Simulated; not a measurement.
Starting cell, CaTiO₃ (cubic perovskite):

```
CaTiO3
1.0
    7.76479     0.00000     0.00000
    3.88239     3.88239     0.00000
    3.88239     0.00000     3.88239
Ca Ti O
2 2 6
Direct
  0.00000   0.00000   0.00000
  0.50000   0.00000   0.00000
  0.75000   0.50000   0.50000
  0.25000   0.50000   0.50000
  0.50000   0.50000   0.50000
  0.00000   0.50000   0.50000
  0.00000   0.50000   0.00000
  0.50000   0.50000   0.00000
  0.00000   0.00000   0.50000
  0.50000   0.00000   0.50000
```

A phonon eigenvector at R = (0.5, 0.5, 0.5) is frozen into this cell: atom i moves by Q times the vector below, so Q is the largest atomic displacement, in Å. The cell is held. It is one choice among 3 degenerate patterns. (q is in reciprocal vectors of the primitive cell; the cell shown is doubled to hold the pattern.)

```json
[
 {"atom": "Ca1", "x": "0.181", "y": "0.000", "z": "0.000"},
 {"atom": "Ca2", "x": "-0.181", "y": "0.000", "z": "0.000"},
 {"atom": "O7", "x": "0.000", "y": "1.000", "z": "0.000"},
 {"atom": "O8", "x": "0.000", "y": "-1.000", "z": "0.000"},
 {"atom": "O9", "x": "0.000", "y": "0.000", "z": "1.000"},
 {"atom": "O10", "x": "0.000", "y": "0.000", "z": "-1.000"}
]
```

Atoms not listed stay in place.

These are PBE (plane waves to 420 eV, PAW, scalar-relativistic) values and carry that method's errors. k mesh 9×9×9 (Γ-centred), Fermi-Dirac smearing 0.05 eV. The energy includes the smearing's −TS. CaTiO3 is run without spin polarisation. CaTiO3 was relaxed with its symmetry unable to fall. The PAW data are the program's earlier set. This is a high-temperature form of CaTiO3. ΔE is measured from the undisplaced structure.

```csv
Q (Å),ΔE (meV/cell)
-0.2800,1820
-0.2333,withheld
-0.1867,783
-0.1400,435
-0.0933,192
-0.0467,48
0.0000,0
0.0467,48
0.0933,192
0.1400,435
0.1867,783
0.2333,withheld
0.2800,1820
```

Question: Fit an even polynomial form (powers 2, 4) to the given rows and predict ΔE at Q = -0.2333.

Answer: Least squares on the 11 given rows: ΔE = (21860)·Q² + (17210)·Q⁴, in meV/cell with Q in Å; root-mean-square residual 0.3 meV/cell. At -0.2333 the fit gives 1241 meV/cell; the calculation gives 1242 meV/cell, so the interpolation is off by -1 (-0.1 %). The quadratic term alone would give 1190 meV/cell.

(A displaced cell: forces are minus the slopes of the energy, force constants its curvatures, and phonons follow from these.)
